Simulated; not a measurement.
ScPd: hydrostatic pressure series

Theory: DFT r2SCAN, scalar-relativistic, plane waves, PAW. Run with 500 eV cutoff, 12×12×12 k-mesh, Gaussian smearing of 0.10 eV, no spin polarisation.

The relaxed crystal:

```xyz
2
Lattice="3.2955 0.0000 0.0000 0.0000 3.2955 0.0000 0.0000 0.0000 3.2955" Properties=species:S:1:pos:R:3 pbc="T T T"
Sc    1.6478    1.6478    1.6478
Pd    0.0000    0.0000    0.0000
```

Cell and atoms are relaxed at each pressure within the symmetry of the start, at zero temperature, so transitions that lower the symmetry aren't seen. The k-mesh given is that at zero pressure and may differ at others. a, b and c are the lengths of the cell vectors above. ΔH is E + PV over the energy at zero pressure.

```csv
P (GPa),V (Å³/atom),V/V0,a (Å),b (Å),c (Å),ΔH (eV/atom)
-2,18.20,1.017,3.314,3.314,3.314,-0.225
0,17.90,1.000,3.296,3.296,3.296,0.000
2,17.61,0.984,3.278,3.278,3.278,0.222
5,17.22,0.962,3.254,3.254,3.254,0.548
10,16.67,0.931,3.218,3.218,3.218,1.076
20,15.78,0.882,3.160,3.160,3.160,2.088
40,14.49,0.810,3.071,3.071,3.071,3.964
```

Run times: 7 of the runs behind this (inputs of 2 atoms) took 24 to 33 s of wall time each (median 26 s), on one thread of Arm Neoverse V1. Among them: r2SCAN cell relaxation, 33 s. The hosts were shared, so the times are rough. The program was a development build.
